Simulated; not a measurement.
Crystals of one structure type (rutile), relaxed and computed with PBE in a plane-wave PAW code.

| crystal | a (Å) | V (Å³/atom) | gap (eV) | ΔH_f (eV/atom) |
|---|---|---|---|---|
| GeS2 | 5.998 | 20.82 | none | 0.01 |
| SiSe2 | 6.158 | 22.40 | none | -0.07 |
| GeSe2 | ? | ? | ? | ? |
| ZrSe2 | 6.493 | 26.97 | 0.08 | -1.21 |
| SnSe2 | 6.566 | 28.90 | none | -0.14 |
| PtSe2 | 5.781 | 22.41 | none | -0.06 |

**Question.** Fill in the missing entries.

**Answer.** 
- GeSe2, a (Å): 6.221
- GeSe2, V (Å³/atom): 24.48
- GeSe2, gap (eV): none
- GeSe2, ΔH_f (eV/atom): 0.07

Constructed cells (a structure type filled with these elements, in neither database checked): GeS2, rutile; SiSe2, rutile; GeSe2, rutile; ZrSe2, rutile; SnSe2, rutile; PtSe2, rutile. All cells were relaxed under the symmetry of their starts (and spin orders); stability against distortions was not tested throughout. Rows with no word on spin ran without spin polarisation. Spin–orbit coupling is left out wherever it is not named.

Potentials: the later of the program's two PAW sets.

Formation energies count from the lowest solids of the elements computed at the same level, not from gases.
